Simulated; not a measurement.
# CsCl: computed property card

CsCl:
```yaml
crystal:
  lattice:
    - [0.00000, 3.50312, 3.50312]
    - [3.50312, 0.00000, 3.50312]
    - [3.50312, 3.50312, 0.00000]
  atoms:
    - { symbol: Cs, position: [0.00000, 0.00000, 0.00000] }
    - { symbol: Cl, position: [0.50000, 0.50000, 0.50000] }
```

Space group Fm-3m (No. 225), rock salt; conventional cell a = 7.0062 Å, b = 7.0062 Å, c = 7.0062 Å, α = 90.00°, β = 90.00°, γ = 90.00°.

Method: r²SCAN (plane waves, PAW). Geometry: relaxed at this level of theory. Other levels are named where they apply.

**Cell and energy**

```
Property                                                       Value
-----------------------------------------------------  -------------
Volume per atom                                             42.99 Å³
Density                                                   3.25 g/cm³
Formation energy from the elements (no fitted shifts)  -2.19 eV/atom
```

**Electronic structure**

```
Quantity                                                                         Result
------------------------------------------------  -------------------------------------
Band gap                                          5.48 eV (smallest direct gap 5.51 eV)
Valence-band maximum                                                               at X
Conduction-band minimum                                                            at Γ
Electron effective mass                                             0.42 mₑ (isotropic)
Electron effective mass with spin–orbit coupling                    0.42 mₑ (isotropic)
Hole effective mass with spin–orbit coupling         1.4, 1.4, 11 mₑ (principal values)
HSE06 gap on the r²SCAN cell                                                    6.17 eV
Gap with spin–orbit coupling                                                    5.41 eV
```

**Mechanics**

```
Property                                                                       Value
--------------------------------------------  --------------------------------------
Bulk modulus (Birch–Murnaghan fit)                                          14.3 GPa
Pressure derivative B′                                                           5.2
Elastic constants (relaxed ions, GPa)               C11 = 33.6, C12 = 4.6, C44 = 3.2
Mechanical stability                          stable (all eigenvalues of C positive)
Hill bulk and shear moduli                                          14.3 and 6.2 GPa
Young's modulus                                                             16.1 GPa
Poisson's ratio                                                                 0.31
Debye temperature from the elastic constants                                   131 K
```

**Dielectric response**

```
Quantity                                                                Result
--------------------------------------------------------  --------------------
Electronic dielectric constant ε∞ (DFPT)                                  2.32
Static dielectric constant ε0 (ions relaxed, cell fixed)                  5.39
Born charges (a third of the trace)                       Cs +1.23, Cl -1.23 e
```

**Phonons**

```
Item                                                                Result
--------------------------------------------------  ----------------------
Highest zone-centre frequency (without LO–TO term)                100 cm⁻¹
Zone-centre stability                               no imaginary mode at Γ
```

**Charges**

```
Item                         Result
-------------  --------------------
Bader charges  Cs +0.86, Cl -0.86 e
```

The first step of the workflow began from a Materials Project structure, measured or hypothetical; the Crystallography Open Database files this formula in space group No. 225, but the cells were not matched. It is not the phase usual at ambient conditions (space group No. 221). The r²SCAN relaxation kept the symmetry of its start. The references are the lowest solids computed at this level, not always the standard phases (solids in place of the gases). Spin–orbit coupling is left out wherever it is not named.

Potentials: the earlier of the program's two PAW sets. The files were generated under PBE; for other functionals the program regenerates the frozen cores, and for LDA and PBEsol the local potential too.
